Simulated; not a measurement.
Consider the following.

Ge$_{4}$Ir:
```
CELL_PARAMETERS angstrom
      6.19911     0.00000     0.00000
     -3.09955     5.36859     0.00000
      0.00000     0.00000     7.79241
ATOMIC_POSITIONS crystal
  Ge 0.00000 0.61838 0.66667
  Ge 0.38162 0.38162 0.00000
  Ge 0.61838 0.00000 0.33333
  Ge 0.00000 0.08220 0.66667
  Ge 0.91780 0.91780 0.00000
  Ge 0.08220 0.00000 0.33333
  Ge 0.77916 0.26416 0.88537
  Ge 0.73584 0.51500 0.21871
  Ge 0.48500 0.22084 0.55204
  Ge 0.26416 0.77916 0.11463
  Ge 0.51500 0.73584 0.78129
  Ge 0.22084 0.48500 0.44796
  Ir 0.68479 0.68479 0.50000
  Ir 0.31521 0.00000 0.83333
  Ir 0.00000 0.31521 0.16667
```

This is the PBEsol-relaxed structure.

Q: All from PBEsol (plane waves, PAW), unless another level is named. Give the electronic character.

A: metallic (no gap).

Q: What about the density of states at the Fermi level?

A: 0.32 states/eV per atom (mean over ±0.08 eV).

Q: Give the formation energy from the elements (no fitted shifts).

A: -21 kJ/mol-atom.

Q: Predict the gap with spin–orbit coupling.

A: none (metallic).

Space group P3_121. The workflow started from a Materials Project entry (that database holds measured and hypothetical structures alike); the Crystallography Open Database copy checked does not list it. Whether it is the stable phase at ambient conditions was not checked. The cell was relaxed with PBEsol under the symmetry of its start; whether a distortion lowers the energy is not shown. No spin polarisation was allowed. The references are the lowest solids computed at this level, not always the standard phases. Spin–orbit coupling is left out wherever it is not named.

Potentials: the later of the program's two PAW sets.
